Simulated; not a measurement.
### Question
HfSiO$_{4}$ in space group I4_1/amd (No. 141; Hf on 4a, Si on 4b, O on 16h) is relaxed with PBE in a plane-wave PAW code. What lattice parameters of the conventional cell result?

### Answer
a = 6.647 Å, c = 6.015 Å.

### Question
Give the free coordinates with the occupied sites.

### Answer
In one choice of origin and axes:

```tsv
atom	site	symmetry	x	y	z
Hf	4a	-4m2	0.0000	0.0000	0.0000
Si	4b	-4m2	0.0000	0.0000	0.5000
O	16h	.m.	0.3158	0.0000	0.0689
```

### Question
Is it a metal or does it have a gap at this level?

### Answer
A gap of 5.31 eV, indirect.

Symmetry was held in the PBE relaxation. No spin polarisation was allowed. Scalar-relativistic: spin–orbit coupling is off unless named, which matters more the heavier the elements.

Potentials: the earlier of the program's two PAW sets.
